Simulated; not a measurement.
One crystal and one scan (energy over volume and axial ratio) at two levels, r2SCAN+rVV10 (plane waves to 500 eV, PAW, scalar-relativistic) and PBE-D3(BJ) (plane waves to 420 eV, PAW, scalar-relativistic), each from its own relaxed cell and on its own mesh. The cell shown is that of r2SCAN+rVV10.

W₂C (CdI2 type, space group P-3m1)

```
W2C
1.0
    3.04152     0.00000     0.00000
   -1.52076     2.63404     0.00000
    0.00000     0.00000     4.64726
C W
1 2
Direct
  0.00000   0.00000   0.00000
  0.33333   0.66667   0.25452
  0.66667   0.33333   0.74548
```

Two coordinates are scanned: the volume, and the ratio of the stretch along z (the conventional c axis) to the stretch across it. Atoms keep their fractional coordinates.

The energy includes the smearing's −TS. Spin-orbit coupling is left out, though W is heavy. W2C is run without spin polarisation. W2C was placed on the CdI2 prototype, one of the ordered structures reported for hexagonal W2C; real samples can have their carbon ordered otherwise or disordered. W2C was relaxed with its symmetry unable to fall. As the atoms are clamped, bonds stretch with the cell, which overstates energies and stresses. With partly filled bands, the response to shear is sensitive to the k mesh, so small differences along c/a are uncertain. Percentages come from the unrounded values.

Results of r2SCAN+rVV10:

```
Quantity                                                                                      Value
--------------------------------------------------------------------------------------------  -----
Lattice constant a (Å)                                                                        3.042
Lattice constant c (Å)                                                                        4.647
Relaxed volume (Å³/atom)                                                                      12.41
Modulus against c/a change at fixed volume, (3/4V)·∂²E/∂(ln c/a)² (fit, atoms clamped) (GPa)    134
```

Task: What does PBE-D3(BJ) give for the same quantities?

Result: 
```csv
quantity,PBE-D3(BJ),r2SCAN+rVV10 − PBE-D3(BJ)
Lattice constant a (Å),3.035,+0.007 (+0.2 %)
Lattice constant c (Å),4.656,-0.009 (-0.2 %)
Relaxed volume (Å³/atom),12.38,+0.03 (+0.3 %)
"Modulus against c/a change at fixed volume, (3/4V)·∂²E/∂(ln c/a)² (fit, atoms clamped) (GPa)",130,+4 (+3 %)
```

r2SCAN+rVV10 gives the higher value for: lattice constant a; modulus against c/a change at fixed volume. They agree on: lattice constant c (within 0.2 %); relaxed volume (within 0.6 %). Neither level is exact: the differences show how much the result hangs on the functional.

(A scan under strain: stresses follow from slopes of the energy per volume, elastic moduli from its curvatures.)
